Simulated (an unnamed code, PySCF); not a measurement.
Data sheet of H2Zn (SMILES [ZnH2])

```csv
quantity,value,level,conditions
dipole moment,0.0 D,"B3LYP/def2-TZVPD, PySCF",[1]
dipole moment,0.00 D,"HF/def2-TZVPD, PySCF",[1]
dipole moment,0.00 D,"M06-2X/def2-TZVPD, PySCF",[2]
dipole moment,0.00 D,"PBE/def2-TZVPD, PySCF",[2]
dipole moment,0.00 D,"ωB97X/def2-TZVPD, PySCF",[2]
highest occupied level,-7.88 eV,"B3LYP/def2-TZVPD, PySCF",[1]
highest occupied level,-10.89 eV,"HF/def2-TZVPD, PySCF",[1]
highest occupied level,-9.04 eV,"M06-2X/def2-TZVPD, PySCF",[2]
highest occupied level,-6.87 eV,"PBE/def2-TZVPD, PySCF",[2]
highest occupied level,-10.44 eV,"ωB97X/def2-TZVPD, PySCF",[2]
mean static polarisability,29.0 bohr³,"B3LYP/def2-TZVPD, PySCF",[1]
mean static polarisability,26.9 bohr³,"HF/def2-TZVPD, PySCF",[1]
mean static polarisability,28.4 bohr³,"M06-2X/def2-TZVPD, PySCF",[2]
mean static polarisability,30.3 bohr³,"PBE/def2-TZVPD, PySCF",[2]
mean static polarisability,28.9 bohr³,"ωB97X/def2-TZVPD, PySCF",[2]
orbital gap,6.85 eV,"B3LYP/def2-TZVPD, PySCF",[1]
orbital gap,11.73 eV,"HF/def2-TZVPD, PySCF",[1]
orbital gap,8.59 eV,"M06-2X/def2-TZVPD, PySCF",[2]
orbital gap,5.42 eV,"PBE/def2-TZVPD, PySCF",[2]
orbital gap,11.22 eV,"ωB97X/def2-TZVPD, PySCF",[2]
atomisation energy De,436.8 kJ/mol,"CCSD(T)/CBS(def2-TZVPPD,def2-QZVPPD), the unnamed code",[3]
```

[1] gas phase, geometry r2SCAN-D4/def2-TZVPD. [2] gas phase, geometry PBE-D3(BJ)/def2-TZVPD. [3] geometry B3LYP-D3(BJ)/def2-TZVP (unnamed code). Frozen core, no spin-orbit coupling.

Levels differ between rows, so values are not all on one footing.
